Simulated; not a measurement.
**From a trial cell to the properties of RaMg in the NaTl-type structure**

Method: PBEsol, scalar-relativistic; no spin polarisation; PAW, 600 eV, 6×6×6 k-mesh, Gaussian smearing of 0.05 eV; PAW files: the program's generated set soft_2.

The start was a prototype's sites filled with these elements, not a measured cell.

The first cell:

```yaml
crystal:
  lattice:
    - [0.00000, 4.42729, 4.42729]
    - [4.42729, 0.00000, 4.42729]
    - [4.42729, 4.42729, 0.00000]
  atoms:
    - { symbol: Ra, position: [0.75000, 0.75000, 0.75000] }
    - { symbol: Ra, position: [0.50000, 0.50000, 0.50000] }
    - { symbol: Mg, position: [0.00000, 0.00000, 0.00000] }
    - { symbol: Mg, position: [0.25000, 0.25000, 0.25000] }
```

The first steps of the search for zero pressure:

```
run   level  k-mesh        kind  V (Å³/atom)  P (GPa)  gap on the mesh (eV)
  1  PBEsol   6×6×6  fixed cell        43.39     -1.7                 metal
  2  PBEsol   6×6×6  fixed cell        42.89     -1.6                 metal
```

(1) At which volume does PBEsol reach zero pressure?

Answer:

(1) 38.11 Å³/atom, about 12.2 % under the start.

The steps that followed:

```
run   level  k-mesh        kind  V (Å³/atom)  P (GPa)  E − E(final) (meV/atom)  gap on the mesh (eV)
  3  PBEsol   6×6×6  fixed cell        40.75     -1.0                      9.3                 metal
  4  PBEsol   6×6×6  fixed cell        38.71     -0.3                      0.5                 metal
  5  PBEsol   6×6×6  fixed cell        38.11      0.0                      0.0                 metal
```

The final structure (symmetry read at 0.01 Å). The structure is cubic, space group Fd-3m (No. 227). The conventional cell has a = 8.480 Å, b = 8.480 Å, c = 8.480 Å, α = 90.00°, β = 90.00°, γ = 90.00°. Ra (site symmetry -43m) has 4 Mg at 3.67 Å and 4 Ra at 3.67 Å as nearest neighbours. Around Mg (site symmetry -43m) lie 4 Ra at 3.67 Å and 4 Mg at 3.67 Å. (Neighbours are counted to 15 % beyond the shortest distance.)

- At the final geometry the gap, band path included, is zero (metallic).
- The equation of state gives B0 = 19.0 GPa.
- Against the elements' standard states, run alike and uncorrected, the formation energy is 0.09 eV/atom, so this structure is unstable against them at this level.
- The runs in the table took roughly 0.8 core-minutes.

No spin–orbit coupling, a notable omission for heavy elements.
